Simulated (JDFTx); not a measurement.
PdBi(1 0 -1 0) slab cut from bulk PdBi (space group P6_3/mmc, indices of the conventional cell, lattice of the Materials Project entry mp-1008488, not re-optimised): 6 atoms in 5 planes, a 1x1 cell of 24.39 Å² (|a| = 4.281, |b| = 5.698 Å), 4.7 Å between the outermost planes, Bi outermost, slab composition Pd2Bi4, cell height 20.9 Å, 6×4×1 k mesh, Fermi smearing 0.01 Ha, no spin polarisation. Whether this polymorph is the ambient one wasn't checked.

Profiles through the double layer of this slab, charged, in CANDLE, water, 2 M NaCl; PBE, GBRV ultrasoft potentials, plane waves to 20/100 Ha, JDFTx (a modified build). z is the height above the outermost atoms, φ the plane-averaged electrostatic potential energy of an electron (zero in the bulk liquid), ρ_b the bound charge of solvent and ions, s the cavity shape function (0 in the solid, 1 in the liquid).

| z (Å) | n (e/Å³) | s | φ (eV) | ρ_b (10⁻³ e/Å³) |
|---|---|---|---|---|
| 0.88 | 0.1003 | 0.00 | -1.468 | -1.56 |
| 1.34 | 0.0286 | 0.01 | -0.772 | -3.73 |
| 1.81 | 0.0079 | 0.07 | -0.217 | -4.26 |
| 2.27 | 0.0021 | 0.24 | -0.048 | -1.37 |
| 2.74 | 0.0006 | 0.51 | -0.026 | 0.23 |
| 3.20 | 0.0001 | 0.77 | -0.019 | 0.10 |
| 3.67 | 0.0000 | 0.94 | -0.014 | 0.02 |
| 4.13 | 0.0000 | 1.00 | -0.012 | 0.00 |
| 4.59 | 0.0000 | 1.00 | -0.009 | -0.01 |
| 5.06 | 0.0000 | 1.00 | -0.008 | -0.01 |
| 5.52 | 0.0000 | 1.00 | -0.006 | -0.01 |
| 5.99 | 0.0000 | 1.00 | -0.005 | -0.01 |
| 6.45 | 0.0000 | 1.00 | -0.004 | 0.00 |
| 6.92 | 0.0000 | 1.00 | -0.003 | 0.00 |
| 7.38 | 0.0000 | 1.00 | -0.003 | 0.00 |
| 7.85 | 0.0000 | 1.00 | -0.002 | 0.00 |

Question: Is the electrode positively or negatively charged, and roughly by how much?

Answer: Positively: σ = 8.0 μC/cm² per face. The liquid's bound charge is of the opposite sign overall, and far from the surface φ decays with the screening length (2.1 Å).
